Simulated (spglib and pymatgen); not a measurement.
Space group P4/nmm, origin choice 1 (No. 129); a = b = 4.1296 Å, c = 6.9766 Å, α = β = γ = 90.00°

```
atom  site  symmetry       x       y       z
----  ----  --------  ------  ------  ------
Sr      2c       4mm  0.5000  0.0000  0.2005
Cl      2c       4mm  0.0000  0.5000  0.3551
F       2a      -4m2  0.0000  0.0000  0.0000
```

### Question
Which reflections appear in the electron diffraction pattern down [101]?

### Answer
one of each Friedel pair, out to 0.88 1/Å (kinematic intensities, thin crystal, no double diffraction; above 0.5 % of the strongest):

```tsv
hkl	g (1/Å)	d (Å)	I (%)
1 0 -1	0.281	3.554	18
1 1 -1	0.371	2.694	5.4
1 -1 -1	0.371	2.694	5.4
020	0.484	2.065	100
1 2 -1	0.560	1.785	4.3
1 -2 -1	0.560	1.785	4.3
2 0 -2	0.563	1.777	8.2
2 1 -2	0.613	1.632	23
2 -1 -2	0.613	1.632	23
2 2 -2	0.742	1.347	4.2
2 -2 -2	0.742	1.347	4.2
1 3 -1	0.779	1.284	1.4
1 -3 -1	0.779	1.284	1.4
3 0 -3	0.844	1.185	5.2
3 1 -3	0.878	1.139	2.8
3 -1 -3	0.878	1.139	2.8
```

Coordinates from mp-22957 of the Materials Project (computed, not measured). Worked out with spglib and pymatgen to 0.01 Å.
